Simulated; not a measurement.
### Question
Pr (dhcp (α-La type), P6_3/mmc) is relaxed with DFT-PBEsol with PAW potentials. What lattice parameters of the conventional cell result?

### Answer
a = 3.199 Å, c = 10.587 Å.

The PBEsol relaxation kept the symmetry of its start. The final state is ferromagnetic, chosen from 5 collinear starts compared on coarse meshes (ties went to the first, and starts can fall back to one state), not a proven ground state. The volume lies over 15 % below that of the usual cell of this phase: another minimum, or an error of the functional. Caveat: open 4f shells can settle in a state that is not the lowest. No Hubbard U is applied. Axis ratios of metals converge slowly with the k-mesh, so a and c are less sure than the volume. Spin–orbit coupling is left out wherever it is not named.

Potentials: the later of the program's two PAW sets.
